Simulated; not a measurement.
BaTiO$_{3}$ in space group R3m (No. 160; Ba on 3a, Ti on 3a, O on 9b) at seven volumes, LDA in a plane-wave PAW code, shape and atoms relaxed at each. At the two smallest volumes the polar distortion vanishes and the cell relaxes to cubic Pm-3m; the other five stay R3m. One row is withheld.

```json
[
 {"V (Å³/atom)": "11.177", "P (GPa)": "20.50"},
 {"V (Å³/atom)": "11.545", "P (GPa)": "11.93"},
 {"V (Å³/atom)": "11.914", "P (GPa)": "4.99"},
 {"V (Å³/atom)": "12.282", "P (GPa)": "0.00"},
 {"V (Å³/atom)": "12.650", "P (GPa)": "-3.87"},
 {"V (Å³/atom)": "13.019", "P (GPa)": "?"},
 {"V (Å³/atom)": "13.387", "P (GPa)": "-9.14"}
]
```

Fit the shown pressures and predict the withheld one.

P = (3/2)B₀(x^(7/2) − x^(5/2))[1 + (3/4)(B′ − 4)(x − 1)] with x = (V₀/V)^(2/3). Least squares on the six rows gives V₀ = 12.280 Å³/atom, B₀ = 151 GPa, B′ = 8.04. As the rows span both the cubic and the polar phase, B₀ and B′ are effective fit parameters, not properties of the R3m phase alone. At V = 13.019, x = 0.9618 and P = -6.94 GPa. The run itself gave -6.84 GPa.

This is a known low-temperature phase of the composition, computed here without thermal motion. Symmetry was held in the LDA relaxation; of distortions, only those at the zone centre were tested. The run is not spin-polarised. Spin–orbit coupling is left out wherever it is not named.

Potentials: the earlier of the program's two PAW sets. The files were generated under PBE; for other functionals the program regenerates the frozen cores, and for LDA and PBEsol the local potential too.
